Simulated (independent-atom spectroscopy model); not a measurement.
# X-ray reflectivity of Sn / V / SiO₂

Calculated: specular X-ray reflectivity by Parratt recursion with Névot-Croce roughness and Henke factors; no beam divergence or background; θ is the grazing angle of incidence, not 2θ. Photon energy 10000 eV; layers from the top.

```tsv
layer	density (g/cm³)	thickness (nm)	roughness of its top (nm)
Sn	6.67	2.01	0.33
V	5.82	12	0.29
SiO₂	2.2	substrate	0.84
```

(θ (°), log₁₀ R): (0.100, -0.02), (0.150, -0.04), (0.200, -0.08), (0.250, -0.19), (0.300, -0.55), (0.350, -1.58), (0.400, -1.76), (0.450, -1.60), (0.500, -1.91), (0.550, -2.59), (0.600, -2.72), (0.650, -2.46), (0.700, -2.54), (0.750, -2.89), (0.800, -3.33), (0.850, -3.23), (0.900, -3.12), (0.950, -3.22), (1.000, -3.52), (1.050, -3.77), (1.100, -3.73), (1.150, -3.69), (1.200, -3.80), (1.250, -4.02), (1.300, -4.19), (1.350, -4.21), (1.400, -4.22), (1.450, -4.32), (1.500, -4.48), (1.550, -4.61), (1.600, -4.65), (1.650, -4.69), (1.700, -4.78), (1.750, -4.90), (1.800, -5.00), (1.850, -5.05), (1.900, -5.11), (1.950, -5.18), (2.000, -5.27), (2.050, -5.34)

The reflectivity stays below one half from 0.3° on. Away from its ends the grid shows 4 minima deeper than 0.02 in log₁₀ R, and log₁₀ R is -5.3 at 2.05°.
